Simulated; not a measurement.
Given:

MgO (rock salt)

Space group Fm-3m (No. 225); a = b = c = 4.2141 Å, α = β = γ = 90.00°

```
atom  site  symmetry       x       y       z
----  ----  --------  ------  ------  ------
Mg      4a      m-3m  0.0000  0.0000  0.0000
O       4b      m-3m  0.5000  0.5000  0.5000
```
(The calculation used a cell of 2 atoms; values per cell refer to that cell.)

Equation-of-state scan: isotropic scaling of the cell above, V₀ being its volume. Symmetry pins the atoms to their sites.

Computed with PBEsol (plane waves to 420 eV, PAW, scalar-relativistic). k mesh 13×13×13 (Γ-centred), Fermi-Dirac smearing 0.05 eV. The energy includes the smearing's −TS. Stress and pressure are positive under compression. MgO was relaxed with its symmetry unable to fall. The relaxation of MgO began in P3_121 and ended in this group. ΔE is measured from the relaxed starting cell.

The scan covers V/V₀ from 0.840 to 1.160 in 13 points.

Question: What is the fitted pressure derivative B₀′?

Answer: 4.1.

Question: What bulk modulus B₀ follows from a third-order Birch-Murnaghan fit?

Answer: 157 GPa.

(A scan under strain: stresses follow from slopes of the energy per volume, elastic moduli from its curvatures.)
